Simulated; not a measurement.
Here is the system:

TaC:
```xyz
2
Lattice="0.0000 2.2198 2.2198 2.2198 0.0000 2.2198 2.2198 2.2198 0.0000" Properties=species:S:1:pos:R:3 pbc="T T T"
Ta     0.0000     0.0000     0.0000
C      2.2198     2.2198     2.2198
```

This is the PBEsol-relaxed structure.

Task: All from PBEsol (plane waves, PAW), unless another level is named. Give the electronic character.

Result: metallic (no gap).

Task: And the density of states at the Fermi level?

Result: 0.31 states/eV per atom (mean over ±0.08 eV).

Task: What about the formation energy from the elements (no fitted shifts)?

Result: -0.68 eV/atom.

Task: Give the gap with spin–orbit coupling.

Result: none (metallic).

Space group Fm-3m (rock salt). The PBEsol relaxation kept the symmetry of its start. The run is not spin-polarised. The references are the lowest solids computed at this level, not always the standard phases. Scalar-relativistic: spin–orbit coupling is off unless named, which matters more the heavier the elements.

Potentials: the earlier of the program's two PAW sets. The files were generated under PBE; for other functionals the program regenerates the frozen cores, and for LDA and PBEsol the local potential too.
